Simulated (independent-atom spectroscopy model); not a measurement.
RbGdS₂: ion backscattering

Material: RbGdS₂, density 4.563 g/cm³ (from a cell in the Crystallography Open Database). Calculated for a thin film: kinematic factor at the mean atomic weight, Rutherford cross section in the laboratory frame with L'Ecuyer screening, area = atoms × cross section. Energy loss, isotope splitting and nuclear resonances are left out, resolution is ideal, and atoms about as light as the ion give no peak.

Conditions: 1.5 MeV ⁴He ions, scattering angle 120°.

| energy (keV) | assignment | relative intensity | kinematic factor | cross section (b/sr) |
| --- | --- | --- | --- | --- |
| 1029 | S | 12.5 | 0.6861 | 1.03 |
| 1303 | Rb | 33.7 | 0.8688 | 5.55 |
| 1390 | Gd | 100.0 | 0.9265 | 16.5 |
